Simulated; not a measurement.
NbAgO$_{3}$:
```
NbAgO3
1.0
    3.91806     0.00000     0.00000
    0.00000     3.91806     0.00000
    0.00000     0.00000     3.91806
Nb Ag O
1 1 3
Direct
  0.00000   0.00000   0.00000
  0.50000   0.50000   0.50000
  0.50000   0.00000   0.00000
  0.00000   0.50000   0.00000
  0.00000   0.00000   0.50000
```

x, y and z are the axes in which the lattice vectors are written.

Give the high-frequency dielectric tensor and the Born effective charge tensors of the independent atoms from DFPT, the unnamed program at the LDA level (PAW).


ε∞:
```
7.85  0.00  0.00
0.00  7.85  0.00
0.00  0.00  7.85
```
Z* of atom 1 (Nb), rows: field, columns: displacement, in e:
```
9.72  0.00  0.00
0.00  9.72  0.00
0.00  0.00  9.72
```
Z* of atom 2 (Ag), rows: field, columns: displacement, in e:
```
1.60  0.00  0.00
0.00  1.60  0.00
0.00  0.00  1.60
```
Z* of atom 3 (O), rows: field, columns: displacement, in e:
```
-7.56   0.00   0.00
 0.00  -1.88   0.00
 0.00   0.00  -1.88
```


Space group Pm-3m (cubic perovskite). The workflow started from a Materials Project entry (that database holds measured and hypothetical structures alike); the Crystallography Open Database copy checked does not list it. COD files the formula under space group No. 57, so this cell is another polymorph or a model. Its standing as an ambient phase is unchecked. The LDA relaxation kept the symmetry of its start. At this level the phase is dynamically unstable (imaginary phonons). No spin polarisation was allowed. Spin–orbit coupling is left out wherever it is not named.

Potentials: the later of the program's two PAW sets.
